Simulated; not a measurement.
BN (wurtzite, P6_3mc) under volume change, the unnamed program at the LDA level (PAW), shape and atoms relaxed at each volume.

```tsv
V (Å³/atom)	E − E(relaxed) (meV/atom)	P (GPa)	gap on the k-mesh (eV)
5.237	67.6	44.95	4.70
5.410	28.6	27.81	4.78
5.583	6.8	12.92	4.86
5.755	0.0	-0.01	4.93
5.928	6.2	-11.27	4.99
6.100	23.8	-21.06	5.05
6.273	51.1	-29.58	5.10
```

Q: What does a third-order Birch–Murnaghan fit give for V₀, B₀ and B′?

A: V₀ = 5.75 Å³/atom, B₀ = 402 GPa, B′ = 3.7.

Q: How does the gap respond to pressure near equilibrium?

A: dE_g/d ln V ≈ 2.2 eV, so dE_g/dP = −(dE_g/d ln V)/B₀ ≈ -5.5 meV/GPa (for the gap sampled on this mesh).

The LDA relaxation kept the symmetry of its start; phonons on a q-mesh show no instability.

Potentials: the later of the program's two PAW sets.
